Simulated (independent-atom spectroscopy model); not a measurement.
X-ray fluorescence of CaBiAu₄

Material: CaBiAu₄, density 13.486 g/cm³ (from a DFT-relaxed cell). Simulated primary fluorescence of a thick homogeneous sample (Sherman equation, xraylib cascade cross sections); no secondary enhancement or detector response. Only a fixed set of main lines is modelled (Kα, Kβ; from Sc Lℓ, Lη, Lα, Lβ1-4,6,15, Lγ1-3; from Gd Mα and Mβ, which are rough), and Siegbahn partners within 80 eV are merged at their weighted mean. Lines under 1 keV or 0.3 % are left out.

Conditions: 22.163 keV photons, incidence 60°, take-off 40° from the surface.

```
energy (keV)  assignment  relative intensity  depth (μm)
       2.121    Au Mα1,2                 2.6        0.45
       2.203       Au Mβ                 1.6        0.48
       2.422    Bi Mα1,2                0.51        0.24
       8.494       Au Lℓ                 4.3         2.1
       9.419       Bi Lℓ                 1.9         2.6
       9.628      Au Lα2                11.2         2.7
       9.713      Au Lα1               100.0         2.7
      10.309       Au Lη                 1.9         3.0
      10.731      Bi Lα2                 4.7         3.3
      10.839      Bi Lα1                41.7         3.3
      11.160      Au Lβ6                 1.8         3.5
      11.205      Au Lβ4                 8.8         3.5
      11.443      Au Lβ1                83.8         3.7
      11.583   Au Lβ2,15                28.3         3.7
      11.610      Au Lβ3                10.8         3.7
      11.712       Bi Lη                0.83         3.8
      12.480      Bi Lβ6                0.47         2.5
      12.691      Bi Lβ4                 2.1         2.6
      12.976   Bi Lβ2,15                 7.4         2.7
      13.024      Bi Lβ1                22.2         2.8
      13.211      Bi Lβ3                 2.4         2.8
      13.382      Au Lγ1                13.2         2.9
      13.709      Au Lγ2                 1.7         2.7
      13.807      Au Lγ3                 1.8         2.3
      15.248      Bi Lγ1                 4.2         2.5
      15.582      Bi Lγ2                0.54         2.7
      15.709      Bi Lγ3                0.64         2.7
```

The depth is the 1/e sampling depth of each line in this geometry.

Q: How do the shares of the listed intensity compare with the atomic fractions?

A: Au: 75.2 % of the intensity, 66.7 % of the atoms; Bi: 24.8 % of the intensity, 16.7 % of the atoms. Excitation, fluorescence yield and absorption in the matrix differ from line to line. No peak is listed for Ca (not excited, outside the range or under the cut).
